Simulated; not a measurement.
Relaxed-ion elastic tensor of ZrO2 in space group Pnma (No. 62; Zr on 4c, O on 4c, O on 4c) in GPa (Voigt order), PBEsol (plane waves, PAW); density 5.79 g/cm³, 11.77 Å³ per atom.

```
     1     2     3     4     5    6
-  ---  ----  ----  ----  ----  ---
1  260   122   119   0.0   0.0  0.0
2  122   295  75.7   0.0   0.0  0.0
3  119  75.7   296   0.0   0.0  0.0
4  0.0   0.0   0.0  86.6   0.0  0.0
5  0.0   0.0   0.0   0.0  54.1  0.0
6  0.0   0.0   0.0   0.0   0.0  124
```

**Question.** Is the crystal mechanically stable?

**Answer.** Yes: the smallest eigenvalue of C is 54.1 GPa.

**Question.** Work out the Voigt, Reuss and Hill averages.

**Answer.** K_V = 165, K_R = 165, K_H = 165; G_V = 88.6, G_R = 80.8, G_H = 84.7 GPa.

**Question.** Give Young's modulus, Poisson's ratio, Pugh's ratio and the universal anisotropy index.

**Answer.** E = 9KG/(3K + G) = 217 GPa; ν = 0.28; K/G = 1.95 (ductile by the Pugh limit of 1.75); A_U = 5G_V/G_R + K_V/K_R − 6 = 0.48.

**Question.** Estimate the sound speeds and the Debye temperature.

**Answer.** v_l = √((K + 4G/3)/ρ) = 6920 m/s, v_t = √(G/ρ) = 3820 m/s, mean 4260 m/s; Θ = (h/k)(3n/4πV)^(1/3) v_m = 558 K.

**Question.** How much does each axis shrink under pressure?

**Answer.** Linear compressibilities β_i = Σ_j S_ij (j = 1 to 3): x 1.9, y 2.1, z 2.1 per TPa.

The first step of the workflow began from a Materials Project structure, measured or hypothetical; the Crystallography Open Database copy checked does not list it. It is not the phase usual at ambient conditions (space group No. 14). The cell was relaxed with PBEsol under the symmetry of its start; its stability against distortions is not shown here. The run is not spin-polarised.

Potentials: the later of the program's two PAW sets.
